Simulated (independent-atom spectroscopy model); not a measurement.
Simulated ion backscattering from a thin film (Rutherford cross sections with L'Ecuyer screening, mean atomic weights, no energy loss or resonances); ideal resolution, and atoms about as light as the ion give no peak. Conditions: 2.3 MeV ⁴He ions, scattering angle 170°.

Problem. Which composition gives this spectrum?

```
energy (keV)  relative intensity
         491                0.75
         581                0.57
        2100               100.0
```

In this model the signal per atom, relative to the largest, is 0.00376 for the peak at 491, 0.00574 for the peak at 581, 1.00 for the peak at 2100.

A. Lu₄B₃C₄
B. Lu₃BC₃
C. LuB₂C
D. LuB₂C₂

Solution. C. Assignments: 491 B, 581 C, 2100 Lu. Intensity over signal per atom gives B 0.75/0.00376 ≈ 200, C 0.57/0.00574 ≈ 100, Lu 100.0/1.00 ≈ 100, in the ratio 2 : 1 : 1.
